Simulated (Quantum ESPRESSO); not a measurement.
Field gradients of BeI2 from PBE PAW (JTH datasets; density from pw.x of a modified build of Quantum ESPRESSO, gradients reconstructed from it by a script). The input of pw.x:

```
&CONTROL
  calculation = 'scf'
  prefix = 'x'
  pseudo_dir = './pseudo'
  outdir = './out'
  tprnfor = .true.
/
&SYSTEM
  ibrav = 0
  nat = 6
  ntyp = 2
  ecutwfc = 40
  ecutrho = 160
  occupations = 'fixed'
  nbnd = 22
/
&ELECTRONS
  conv_thr = 1e-11
/
ATOMIC_SPECIES
Be 9.012 Be.GGA_PBE-JTH.UPF
I 126.904 I.GGA_PBE-JTH.UPF
CELL_PARAMETERS angstrom
   -3.131470000000     5.803350000000     3.047825000000
    3.131470000000    -5.803350000000     3.047825000000
    3.131470000000     5.803350000000    -3.047825000000
ATOMIC_POSITIONS crystal
Be     0.250000000000     0.250000000000     0.000000000000
Be     0.750000000000     0.750000000000     0.000000000000
I      0.615370000000     0.287030000000     0.902400000000
I      0.384630000000     0.712970000000     0.097600000000
I      0.884630000000     0.787030000000     0.671660000000
I      0.115370000000     0.212970000000     0.328340000000
K_POINTS automatic
5 5 5 0 0 0
```
The geometry is a computed Materials Project entry, not a measured one. It is BeI2 in Ibam; whether this form has been observed was not checked. Stability against distortions was not tested.

Vzz is the sum of three terms, each taken along its main axis: the smooth valence density, the ions (nucleus and frozen core) with the augmentation charges of all other spheres, and the all-electron minus smooth density in the atom's own sphere. The split hangs on the datasets.  Cores are frozen. I had no test against all-electron runs. Spin–orbit coupling is left out, a limit on I.

```csv
site,smooth valence density,ions and other spheres,own sphere,Vzz (a.u.)
"I (atoms 3, 4, 5, 6)",0.035,-0.073,___,___
```

Problem. Fill in the missing entries.

Solution. 
- I (atoms 3, 4, 5, 6), own sphere: -3.745
- I (atoms 3, 4, 5, 6), Vzz (a.u.): -3.783
